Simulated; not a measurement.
ScAl3:
```yaml
crystal:
  lattice:
    - [4.03125, 0.00000, 0.00000]
    - [0.00000, 4.03125, 0.00000]
    - [0.00000, 0.00000, 4.03125]
  atoms:
    - { symbol: Al, position: [0.00000, 0.50000, 0.50000] }
    - { symbol: Al, position: [0.50000, 0.50000, 0.00000] }
    - { symbol: Al, position: [0.50000, 0.00000, 0.50000] }
    - { symbol: Sc, position: [0.00000, 0.00000, 0.00000] }
```

Relaxed with LDA.

Q: Decompose the optical modes at the zone centre into irreducible representations, and say which are infrared and Raman allowed.

A: Point group m-3m: Γ_opt = 2T1u + T2u. Infrared: T1u. Raman: none.

Q: Assign frequencies (DFPT, LDA in a plane-wave PAW code).

A: T1u 247, T2u 262, T1u 342 cm⁻¹.

Space group Pm-3m (Cu3Au type). The LDA relaxation kept the symmetry of its start; of distortions, only those at the zone centre were tested. No spin polarisation was allowed. As this level gives no gap, phonon frequencies hold no LO–TO term and depend on the k-mesh and smearing (Fermi–Dirac, 0.1 eV here).

Potentials: the later of the program's two PAW sets.
